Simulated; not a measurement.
Input file of a DFT run on PaAg with the program:

```yaml
crystal:
  lattice:
    - [1.8074778416, -6.1138662232, 0.0]
    - [1.8074778416, 6.1138662232, 0.0]
    - [0.0, 0.0, 4.6423279732]
  atoms:
    - { symbol: Pa, position: [0.8366773805, 0.1633226195, 0.25] }
    - { symbol: Pa, position: [0.1633226195, 0.8366773805, 0.75] }
    - { symbol: Ag, position: [0.5659913357, 0.4340086643, 0.25] }
    - { symbol: Ag, position: [0.4340086643, 0.5659913357, 0.75] }
basis:
  ecutwfc: 420
  ecutrho_ratio: 4
kpoints:
  mp_grid: { grid: [8, 8, 6] }
hamiltonian:
  xc: pbe
  hubbard: { sites: [{ species: Pa, l: f, u_eff: 3.0 }] }
scf:
  occupations: { method: gaussian, width: 0.05 }
output:
  forces: true
  stress: true
  eigenvalues: true
  populations: true
  hubbard: { sites: [{ species: Pa, l: f }] }
```

The structure was built from a prototype; whether the compound forms in it isn't claimed.

Question: Predict the main results.

Answer: Pressure -4.8 GPa, gap on the mesh zero (metallic), largest force component 0.371 eV/Å (PBE+U, scalar-relativistic).

What the program printed, in part:

```
Ag: projections on atomic orbitals take those of the free atom [Ar 3d10] 4s2 4p6 4d10 5s1, of charge +0.00 (hamiltonian.pseudopotentials.projection_atoms); the dataset's partial waves leave at most 1.2e-5 of an orbital's norm unspanned inside its sphere
band count auto-derived: 50, from the close of a first SCF at 39 (N_el = 64.0; filled up to band 32; 39 by the electrons, moments and atoms)
Pseudopotentials: kind: paw
Pseudopotential: Pa, paw, valence charge 13, recommended cutoff 420 eV (normal), Pa.paw
Pseudopotential: Ag, paw, valence charge 19, recommended cutoff 420 eV (normal), Ag.paw
Crystal: 4 atoms, lattice volume = 102.602 Å³
Basis set: ecut = 420 eV, 1997 PW (Γ), exchange–correlation on 90×90×64 points (8 copies of the dense FFT grid, shifted against one another)
Bands: 39, of which v1, the nominal top of the filled ones, is band 32 counted from 1 (31 counted from 0)
Symmetry: 8 space group operations
Space group: Cmcm (ITA 63), of the structure as read, at distance tolerance 4.7e-5 Å
k-points: 84 of 384
Initial density: superposition of atomic densities (chi_scale 0.1, normalization cell, long waves of neutral atoms under a Hubbard term (reshape's long-wave potential 0.01 eV rms, cloud 3.45 Å wide))
Initial wavefunctions: pseudopotential atomic-orbital guess
Functional: x = pbe(κ = 0.804, μ = 0.21951), c = pbe(β = 0.06672)
```

SCF trace (energy estimate counted from the last row; the run made several SCF loops, for ionic steps, more bands or searches for a lower state, numbered loop.iteration):
| iteration | ΔE (eV) | density residual (eV) |
| --- | --- | --- |
| 1.1 | -7.312 | 5.42e1 |
| 1.2 | -1.144 | 5.61e0 |
| 1.3 | -0.203 | 1.62e0 |
| 1.4 | 0.006 | 6.62e-1 |
| 1.5 | -0.068 | 6.76e-1 |
| 1.6 | 0.012 | 1.74e-1 |
| 1.7 | 0.022 | 1.17e-2 |
| 1.8 | 4.3e-03 | 6.74e-3 |
| 1.9 | -1.2e-04 | 5.77e-3 |
| 1.10 | 1.6e-04 | 1.96e-4 |
| 1.11 | 3.9e-04 | 9.72e-5 |
| 1.12 | -5.0e-06 | 8.82e-5 |
| 1.13 | 0.000 | 1.46e-6 |
| 1.14 | 0.000 | 6.67e-8 |
| 2.1 | 0.000 | 6.04e-8 |
| 2.2 | 0.000 | 2.94e-8 |

```
SCF 2 converged in 2 iterations: F = -42471.772884 eV  dr2 = 2.94e-8
SCF converged after 16 iterations (14 of them on 39 bands)
Free energy (F): -42471.772884 eV
E sigma→0 (E₀):  -42471.770071 eV
Entropy (-TS):   -0.005625 eV (-1.406 meV/atom)
Fermi energy:    15.611290 eV
--- Forces (eV/Å), atoms counted from 1 ---
  atom   1  Pa     0.00000000     0.37052899     0.00000000
  atom   2  Pa     0.00000000    -0.37052899     0.00000000
  atom   3  Ag     0.00000000    -0.03073363     0.00000000
  atom   4  Ag     0.00000000     0.03073363     0.00000000
--- Stress (GPa, compression-positive) ---
       -7.820324       0.000000       0.000000
        0.000000      -2.906634       0.000000
        0.000000       0.000000      -3.793311
  P = ⅓ Tr σ = -4.8401 GPa (-48.401 kbar)
--- Löwdin populations: 4 sites ---
  site symbol       q [e]
     0     Pa     13.4455
     1     Pa     13.4455
     2     Ag     18.4505
     3     Ag     18.4505
--- Occupation matrices: 2 shells (run DFT+U table (all-electron-ortho-atomic); ε = 2.00e-2, under-converged) ---
  Pa0 f_5F -      Tr n = 0.6024  λ = 0.024 0.034 0.037 0.038 0.054 0.074 0.341
  Pa1 f_5F -      Tr n = 0.6024  λ = 0.024 0.034 0.037 0.038 0.054 0.074 0.341
```

It took roughly 70 core-seconds on a shared host.

No spin–orbit coupling, a notable omission for heavy elements. Spin polarisation wasn't allowed in this run, so with an open shell this may not be the ground state. A U this large suits oxides and halides; in a less ionic compound it may overlocalise the f shell and swell the cell.
